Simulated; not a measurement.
An input:

Input:
```yaml
crystal:
  lattice:
    - [-3.0091980196, 3.0091980196, 5.9513211404]
    - [3.0091980196, -3.0091980196, 5.9513211404]
    - [3.0091980196, 3.0091980196, -5.9513211404]
  atoms:
    - { symbol: Zn, position: [0.0, 0.0, 0.0] }
    - { symbol: Ga, position: [0.5, 0.5, 0.0] }
    - { symbol: Ga, position: [0.25, 0.75, 0.5] }
    - { symbol: Te, position: [0.3975119566, 0.8943021616, 0.0267796205] }
    - { symbol: Te, position: [0.1056978384, 0.1324774589, 0.503209795] }
    - { symbol: Te, position: [0.8675225411, 0.3707323361, 0.9732203795] }
    - { symbol: Te, position: [0.6292676639, 0.6024880434, 0.496790205] }
kpoints:
  mp_grid: { grid: [7, 7, 7] }
  band_path:
    path:
      - [[0.0, 0.0, 0.0], [0.0, 0.0, 0.5], [0.25, 0.25, 0.25], [0.0, 0.5, 0.0], [0.0, 0.0, 0.0], [0.5, 0.5, -0.5], [0.3139167629, 0.6860832371, -0.3139167629]]  # Γ-X-P-N-Γ-M-S
      - [[-0.3139167629, 0.3139167629, 0.3139167629], [0.0, 0.0, 0.0]]  # S_0-Γ
      - [[0.0, 0.0, 0.5], [-0.1278335257, 0.1278335257, 0.5]]  # X-R
      - [[0.5, 0.5, -0.1278335257], [0.5, 0.5, -0.5]]  # G-M
      - [VBM, CBM]
    npoints: 12
hamiltonian:
  xc: r2scan
  pseudopotentials: { paw: { folder: ./paw }, kind: paw }
scf:
  n_extra_bands: 14
  convergence: { dr2_threshold: 0.0000000001 }
  occupations: { method: fixed }
checkpoint: { write: static.run }
output:
  forces: true
  stress: true
  eigenvalues: true
  cutoff_correction: 700 eV
  dos:
    e_range: [-15.0, 12.0]
    de: 0.05
    nscf_kmesh: { grid: [10, 10, 10] }
    projected: { site_lists: { cell: [Ga, Te, Zn] } }
```

**Question.** How many symmetry operations and irreducible k-points will the run report?

**Answer.** 4 operations, 52 of 343 k-points.

**Question.** With a cutoff of 500 eV, how many plane waves at Γ?

**Answer.** 5501.

It took very roughly 19 core-minutes on shared server cores.

Space group I-4. The workflow started from a Materials Project entry (that database holds measured and hypothetical structures alike); the Crystallography Open Database copy checked does not list it. Its standing as an ambient phase is unchecked. Symmetry was held in the r²SCAN relaxation; whether a distortion lowers the energy is not shown. Spin–orbit coupling is left out wherever it is not named.

Potentials: the earlier of the program's two PAW sets. The files were generated under PBE; for other functionals the program regenerates the frozen cores, and for LDA and PBEsol the local potential too.

The program is a plane-wave DFT code.
